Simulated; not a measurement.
Formation energies at 0 K from the unnamed program at the PBE level (PAW), against the elements in the same set-up, with no fitted corrections:

```csv
phase,ΔH_f (eV/atom)
"LaIn3, Cu3Au type",-0.489
"LaIn2, Imma (La on 4e, In on 8h)",-0.520
"La3In, Cu3Au type",-0.300
"LaIn, CsCl type",-0.517
```

Question: Is La2In, P6_3/mmc (La on 2a, La on 2d, In on 2c) stable against these phases and the elements? Estimate its formation energy too.

Answer: Its ΔH_f is -0.364 eV/atom. The lowest competing mixture is 0.67 La3In + 0.33 LaIn (fractions of atoms) at -0.373 eV/atom, so it lies 8 meV/atom above it and would decompose. The full set behind this holds at least three quarters of the ordered compounds of these elements in the selection from the Crystallography Open Database that was checked; others could change the result.

Standing as an ambient phase not checked: La2In, P6_3/mmc (La on 2a, La on 2d, In on 2c); LaIn3, Cu3Au type; LaIn2, Imma (La on 4e, In on 8h); La3In, Cu3Au type; LaIn, CsCl type. Began spin-polarised and lost the moments: La2In, P6_3/mmc (La on 2a, La on 2d, In on 2c). All cells were relaxed under the symmetry of their starts (and spin orders); stability against distortions was not tested throughout. Spin–orbit coupling is left out wherever it is not named.

Potentials: the earlier of the program's two PAW sets.

Formation energies count from the lowest solids of the elements computed at the same level, not from gases.
